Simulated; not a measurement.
HfB$_{2}$ (MoSi2 or CaC2 type), relaxed with PBE (plane waves, PAW): a = b = 3.425 Å, c = 6.270 Å, α = β = γ = 90.00°.

ΔH_f (eV/atom): 0.07
B₀ by P(V) fit (GPa): 148

The same phase is relaxed and computed with PBEsol in the same code. What are the cell and these values now?

a = b = 3.3822 Å, c = 6.2287 Å, α = β = γ = 90.00°.

* **ΔH_f (eV/atom)**: 0.07
* **B₀ by P(V) fit (GPa)**: 158

Constructed cells (a structure type filled with these elements, in neither database checked): HfB2, MoSi2 or CaC2 type. All cells were relaxed under the symmetry of their starts (and spin orders); stability against distortions was not tested throughout. Rows with no word on spin ran without spin polarisation. Spin–orbit coupling is left out wherever it is not named.

Potentials: the earlier of the program's two PAW sets. The files were generated under PBE; for other functionals the program regenerates the frozen cores, and for LDA and PBEsol the local potential too.

The program is a plane-wave DFT code.

Formation energies count from the lowest solids of the elements computed at the same level, not from gases.
